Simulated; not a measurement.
**Question.** ZrGeTe in space group P4/nmm (No. 129; Zr on 2c, Ge on 2a, Te on 2c) is relaxed with PBE (plane waves, PAW). What lattice parameters of the conventional cell result?

**Answer.** a = 3.783 Å, c = 9.829 Å.

**Question.** Give the free coordinates with the occupied sites.

**Answer.** In one choice of origin and axes:

| atom | site | symmetry | x | y | z |
|---|---|---|---|---|---|
| Zr | 2c | 4mm | 0.5000 | 0.0000 | 0.2209 |
| Ge | 2a | -4m2 | 0.0000 | 0.0000 | 0.0000 |
| Te | 2c | 4mm | 0.0000 | 0.5000 | 0.3522 |

**Question.** Is it a metal or does it have a gap at this level?

**Answer.** No gap at this level.

The workflow started from a Materials Project entry (that database holds measured and hypothetical structures alike); the Crystallography Open Database files this formula in space group No. 129, but the cells were not matched. Whether it is the stable phase at ambient conditions was not checked. Symmetry was held in the PBE relaxation; its stability against distortions is not shown here. The run is not spin-polarised. A crystal of weakly bound layers computed without a dispersion correction: the cell and the soft elastic constants depend strongly on that. Spin–orbit coupling is left out wherever it is not named.

Potentials: the earlier of the program's two PAW sets.
